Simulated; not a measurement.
Unnamed-code input:

Unnamed-code input:
```yaml
crystal:
  lattice:
    - [2.1329817283, 1.231477575, 7.0519284436]
    - [-2.1329817283, 1.231477575, 7.0519284436]
    - [0.0, -2.4629551501, 7.0519284436]
  atoms:
    - { symbol: Ba, position: [0.7443124805, 0.7443124805, 0.7443124805] }
    - { symbol: Ba, position: [0.2556875195, 0.2556875195, 0.2556875195] }
    - { symbol: F, position: [0.0, 0.0, 0.0] }
kpoints:
  mp_grid: { grid: [11, 11, 11] }
basis: { xc_grid: 2 }
hamiltonian:
  xc: pbe
  pseudopotentials: { paw: { folder: ./paw }, kind: paw }
scf:
  occupations: { method: gaussian, width: 0.05 }
relax:
  f_tol: 0.01
  max_steps: 60
  cell: { stress_tol: 0.004 }
output: { eigenvalues: true }
```

Output (shortened):

```
Relaxation: its limit of steps is 60 (relax.max_steps)
basis.fft_grid_basis auto: the FFT boxes are laid along the combinations [[1, 0, -1], [0, 1, -1], [0, 0, 1]] of the cell's own vectors, 4.266, 4.266 and 7.470 …
Pseudopotentials: kind: paw
Pseudopotential: Ba, paw, valence charge 10
Pseudopotential: F, paw, valence charge 7
Functional definition: PBE
Crystal: 3 atoms, lattice volume = 111.141 Å³
Basis set: ecut = 420 eV, 2147 PW (Γ), FFT grids on a1−a3, a2−a3, a3, exchange–correlation on 60×60×100 points (8 copies of the dense FFT grid, shifted against one another)
Bands: 18, of which v1, the nominal top of the filled ones, is band 14 counted from 1 (13 counted from 0)
Symmetry: 12 space group operations
Space group: R-3m (ITA 166), of the structure as read, at distance tolerance 4.8e-5 Å
k-points: 146 of 1331
Initial density: superposition of atomic densities (chi_scale 0.1, normalization cell, long waves kept (reshape's long-wave potential 0.52 eV rms))
Initial wavefunctions: pseudopotential atomic-orbital guess
Eigensolver: davidson
Functional: x = pbe(κ = 0.804, μ = 0.2195149727645171), c = pbe(β = 0.06672455060314922)
all-band conjugate gradients solve this SCF's bands
SCF 1 converged in 12 iterations: F = -12709.839196 eV  dr2 = 3.41e-9
relax step   1: F+E_penalty+E_count = -12709.83919650 eV  Δ(F+E_penalty+E_count) = +0.000e0 eV  max|allowed force component| = 1.451e-2 eV/Å  Δτ_max = 0.0000 Å  P = +0.087 GPa  Ω = 111.141 Å³  (12 SCF iters, dr2 threshold 1.00e-7 eV, accepted)
density extrapolation: transplant  |δρ|_rms = 5.017e-2 e/Å³  SAD shift = 1.451e-2 e/Å³
Crystal: 3 atoms, lattice volume = 112.405 Å³
Basis set: ecut = 420 eV, 2165 PW (Γ), FFT grids on a1−a3, a2−a3, a3, exchange–correlation on 60×60×100 points (8 copies of the dense FFT grid, shifted against one another)
Initial density: handed on by an earlier stage of this run
Initial wavefunctions: those handed on with the density
SCF 2 converged in 7 iterations: F = -12709.836924 eV  dr2 = 5.07e-8
relax step   2: F+E_penalty+E_count = -12709.83692383 eV  Δ(F+E_penalty+E_count) = +2.273e-3 eV  max|allowed force component| = 7.579e-2 eV/Å  Δτ_max = 0.0295 Å  P = -0.073 GPa  Ω = 112.405 Å³  energy of the carried Pulay correction = -5.318e-4 eV  (7 SCF …
density extrapolation: transplant  |δρ|_rms = 4.988e-2 e/Å³  SAD shift = 1.097e-2 e/Å³
Crystal: 3 atoms, lattice volume = 111.496 Å³
Basis set: ecut = 420 eV, 2159 PW (Γ), FFT grids on a1−a3, a2−a3, a3, exchange–correlation on 60×60×100 points (8 copies of the dense FFT grid, shifted against one another)
the search or the solves at the SCF's close seem to have found levels that the self-consistency loop had missed (the run counts 1) …
SCF 3 converged in 12 iterations: F = -12709.839287 eV  dr2 = 2.93e-14
relax step   3: F+E_penalty+E_count = -12709.83928723 eV  Δ(F+E_penalty+E_count) = -9.073e-5 eV  max|allowed force component| = 7.331e-3 eV/Å  Δτ_max = 0.0070 Å  P = +0.038 GPa  Ω = 111.496 Å³  energy of the carried Pulay correction = -1.502e-4 eV  (12 SCF iters, accepted)
density extrapolation: transplant  |δρ|_rms = 5.009e-2 e/Å³  SAD shift = 1.465e-3 e/Å³
Crystal: 3 atoms, lattice volume = 111.706 Å³
SCF 4 converged in 6 iterations: F = -12709.839262 eV  dr2 = 3.98e-9
relax step   4: F+E_penalty+E_count = -12709.83926187 eV  Δ(F+E_penalty+E_count) = +2.536e-5 eV  max|allowed force component| = 2.584e-4 eV/Å  Δτ_max = 0.0020 Å  P = +0.001 GPa  Ω = 111.706 Å³  energy of the carried Pulay correction = -2.385e-4 eV  (6 SCF …
density extrapolation: transplant  |δρ|_rms = 5.005e-2 e/Å³  SAD shift = 7.703e-5 e/Å³
Crystal: 3 atoms, lattice volume = 111.715 Å³
SCF 5 converged in 6 iterations: F = -12709.839258 eV  dr2 = 3.36e-12
relax step   5: F+E_penalty+E_count = -12709.83925808 eV  Δ(F+E_penalty+E_count) = +3.786e-6 eV  max|allowed force component| = 3.475e-5 eV/Å  Δτ_max = 0.0001 Å  P =  0.000 GPa  Ω = 111.715 Å³  energy of the carried Pulay correction = -2.425e-4 eV  (6 SCF …
Crystal: 3 atoms, lattice volume = 111.715 Å³
Basis set: ecut = 420 eV, 2165 PW (Γ), FFT grids on a1−a3, a2−a3, a3, exchange–correlation on 60×60×108 points (8 copies of the dense FFT grid, shifted against one another)
Initial wavefunctions: pseudopotential atomic-orbital guess (no wavefunctions were taken with the density)
SCF 6 converged in 7 iterations: F = -12709.839506 eV  dr2 = 5.78e-14
relax step   6: F+E_penalty+E_count = -12709.83950565 eV  Δ(F+E_penalty+E_count) = -2.476e-4 eV  max|allowed force component| = 3.971e-5 eV/Å  Δτ_max = 0.0000 Å  P = +0.004 GPa  Ω = 111.715 Å³  stress off target by 7.78e-3 GPa  SCF on the basis re-selected at …
density extrapolation: transplant  |δρ|_rms = 5.005e-2 e/Å³  SAD shift = 1.562e-4 e/Å³
Crystal: 3 atoms, lattice volume = 111.743 Å³
SCF 7 converged in 6 iterations: F = -12709.839494 eV  dr2 = 1.32e-10
relax step   7: F+E_penalty+E_count = -12709.83949436 eV  Δ(F+E_penalty+E_count) = +1.129e-5 eV  max|allowed force component| = 1.084e-4 eV/Å  Δτ_max = 0.0001 Å  P =  0.000 GPa  Ω = 111.743 Å³  energy of the carried Pulay correction = -1.188e-5 eV  (6 SCF …
Crystal: 3 atoms, lattice volume = 111.743 Å³
SCF 8 converged in 8 iterations: F = -12709.839505 eV  dr2 = 8.83e-14
relax step   8: F+E_penalty+E_count = -12709.83950482 eV  Δ(F+E_penalty+E_count) = -1.045e-5 eV  max|allowed force component| = 9.590e-5 eV/Å  Δτ_max = 0.0000 Å  P =  0.000 GPa  Ω = 111.743 Å³  stress off target by 6.63e-4 GPa  SCF on the basis re-selected at …
SCF converged after 8 iterations
Free energy (F): -12709.839505 eV
Harris-Foulkes:  -12709.839505 eV  (|F-HF|=3.64e-12)
Internal energy: -12709.832755 eV  (E = F + TS)
E sigma→0 (E₀):  -12709.836130 eV
Entropy (-TS):   -0.006750 eV (-2.250 meV/atom)
Fermi energy:    7.674725 eV
--- Per-component energies (eV) ---
  E_band       = -166.159137
  E_kinetic    = 513.884741
  E_local      = -1599.699310  (includes V_loc(G=0)·N_el)
  E_nonlocal   = 273.511684
  E_hartree    = 577.551599
  E_xc         = -471.489205
  E_vxc        = -352.563887  (∫ρ·V_xc dr)
  E_paw        = -10595.399484  (= ΣΔE_a)
  E_vpaw       = -156.396254  (= ΣTr[D̂ρ^β])
  E_aug_tail   = 0.000690  (compensation charges beyond the density's cutoff)
  E_ewald      = -1408.193470
  E_smearing   = -0.006750  (= −TS)
  E_closure    = 0.000000  (closes the sum)
  Σ components = -12709.839505   (vs F -12709.839505, Δ=0.00e0)
--- Forces (eV/Å), atoms counted from 1 ---
  atom   1  Ba     0.00000000     0.00000000     0.00009590
  atom   2  Ba     0.00000000     0.00000000    -0.00009590
  atom   3  F      0.00000000     0.00000000     0.00000000
  max |Σ_I F_I| component: 0.0 eV/Å
--- Stress (GPa, compression-positive) ---
        0.000010       0.000000       0.000000
        0.000000       0.000010       0.000000
        0.000000       0.000000      -0.000663
  P = ⅓ Tr σ = -0.0002 GPa (-0.002 kbar)
  The stress holds the Pulay correction. Without it, at fixed plane waves, as pw.x and ABINIT print it: P = -0.0676 GPa
  The stress includes an estimate of the error left by incomplete SCF convergence (largest component 0.0000 GPa).
--- Band table (eV; the first three rows and the last of 146) ---
  k-point 0: bands = ["-21.2954", "-21.1967", "-16.9517", "-6.7157", "-6.2127", "-6.2127", "-6.1436", "-6.1389", "-6.1389", "1.2518", "1.2965", "1.2965", "5.4347", "7.2575", "9.2663", "9.3516", "9.3516", "10.0031"]
  k-point 1: bands = ["-21.2886", "-21.1943", "-16.9546", "-6.7067", "-6.2661", "-6.2268", "-6.1734", "-6.1471", "-6.1469", "1.2718", "1.2927", "1.3029", "5.6011", "7.3503", "9.1382", "9.3654", "9.4384", "9.7380"]
  k-point 2: bands = ["-21.2700", "-21.1882", "-16.9624", "-6.6799", "-6.3906", "-6.2739", "-6.2631", "-6.1693", "-6.1651", "1.2762", "1.3194", "1.3343", "6.0355", "7.5973", "8.7484", "9.1919", "9.5888", "9.6784"]
  k-point 145: bands = ["-21.2732", "-21.2102", "-16.9542", "-6.5127", "-6.3841", "-6.2347", "-6.2168", "-6.1805", "-6.1573", "1.2591", "1.2985", "1.3031", "6.4347", "6.9931", "8.2588", "9.0363", "9.6538", "9.6756"]
  band table: 18 of 18 bands, residual norms ≤ 1.0e-3 eV
--- Relaxed structure (6 steps of the walk, 5 accepted, 2 SCFs on fresh bases) ---
  F+E_penalty+E_count = -12709.83950482 eV   max|allowed force component| = 9.590e-5 eV/Å   (the final SCF, on the basis selected at the relaxed cell)
to start a new deck from the relaxed geometry:
  cell:  # Å, volume = 111.7434 Å³
    - [2.134205056202109, 1.2321838636874103, 7.0820515532250194]
    - [-2.134205056202109, 1.2321838636874103, 7.0820515532250194]
    - [0.0, -2.4643677274250337, 7.082051553216282]
  atoms:
    - { symbol: Ba, position: [0.7440779691369872, 0.7440779691369872, 0.7440779691369872] }
    - { symbol: Ba, position: [0.2559220308630128, 0.2559220308630128, 0.25592203086301274] }
    - { symbol: F, position: [0.0, 0.0, 0.0] }
```

Cost: very roughly 2.9 core-minutes on shared cores.

The start of the workflow was typed in or built on a structure type; neither database checked (COD, Materials Project) lists it. Whether it is the stable phase at ambient conditions was not checked. The PBE relaxation kept the symmetry of its start; its stability against distortions is not shown here. Scalar-relativistic: spin–orbit coupling is off unless named, which matters more the heavier the elements.

Potentials: the earlier of the program's two PAW sets.

The unnamed code is a plane-wave DFT program.
